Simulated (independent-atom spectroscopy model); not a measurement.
Simulated ion backscattering from a thin film (Rutherford cross sections with L'Ecuyer screening, mean atomic weights, no energy loss or resonances); ideal resolution, and atoms about as light as the ion give no peak. Conditions: 2.3 MeV ⁴He ions, scattering angle 120°.

Task: Which composition gives this spectrum?

```csv
energy (keV),relative intensity
809,0.83
1854,100.0
2133,73.3
```

In this model the signal per atom, relative to the largest, is 0.00754 for the peak at 809, 0.160 for the peak at 1854, 1.00 for the peak at 2133.

A. Tb₂FeC₄
B. Tb₂Fe₁₇C₂
C. Tb₂Fe₁₇C₃
D. TbFeC₂

Result: C. Assignments: 809 C, 1854 Fe, 2133 Tb. Intensity over signal per atom gives C 0.83/0.00754 ≈ 110, Fe 100.0/0.160 ≈ 620, Tb 73.3/1.00 ≈ 73, in the ratio 3 : 17 : 2.
